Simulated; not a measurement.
hypothetical BiB (zinc blende)

```
CELL_PARAMETERS angstrom
      0.00000     5.49049     5.49049
      2.74524     2.74524     5.49049
      2.74524     2.74524     0.00000
ATOMIC_POSITIONS crystal
  Bi 0.00000 0.75000 0.75000
  Bi 0.50000 0.75000 0.75000
  B  0.00000 0.00000 0.00000
  B  0.50000 0.00000 0.00000
```

The atoms are displaced by Q × the pattern below (from a DFPT mode at X = (0.5, 0.5, 0.0), largest move 1; Q in Å), at fixed cell. (q is in reciprocal vectors of the primitive cell; the cell shown is doubled to hold the pattern.)

| atom | x | y | z |
|---|---|---|---|
| Bi1 | 0.000 | 0.000 | 1.000 |
| Bi2 | 0.000 | 0.000 | -1.000 |

Atoms not listed stay in place.

All values below come from r2SCAN (plane waves to 500 eV, PAW, scalar-relativistic). k mesh 10×10×10 (Γ-centred), Fermi-Dirac smearing 0.05 eV. E stands for the smeared free energy. BiB was placed on the zincblende prototype; in this space group it isn't among the measured cells at hand, so it is a hypothetical phase, unless it forms under other conditions. BiB was relaxed with its symmetry unable to fall. Spin-orbit coupling is left out, though Bi is heavy. ΔE is measured from the undisplaced structure.

| Q (Å) | ΔE (meV/cell) |
|---|---|
| -0.180 | 620 |
| -0.150 | withheld |
| -0.120 | 278 |
| -0.090 | 157 |
| -0.060 | 70 |
| -0.030 | 17 |
| 0.000 | 0 |
| 0.030 | 17 |
| 0.060 | 70 |
| 0.090 | 157 |
| 0.120 | 278 |
| 0.150 | withheld |
| 0.180 | 620 |

Question: Fit an even polynomial form (powers 2, 4) to the given rows and predict ΔE at Q = -0.150.

Answer: Least squares on the 11 given rows: ΔE = (19450)·Q² + (-9679)·Q⁴, in meV/cell with Q in Å; root-mean-square residual 0.2 meV/cell. At -0.150 the fit gives 433 meV/cell; the calculation gives 433 meV/cell, the same to the digits shown. The quadratic term alone would give 438 meV/cell.

(A displaced cell: forces are minus the slopes of the energy, force constants its curvatures, and phonons follow from these.)
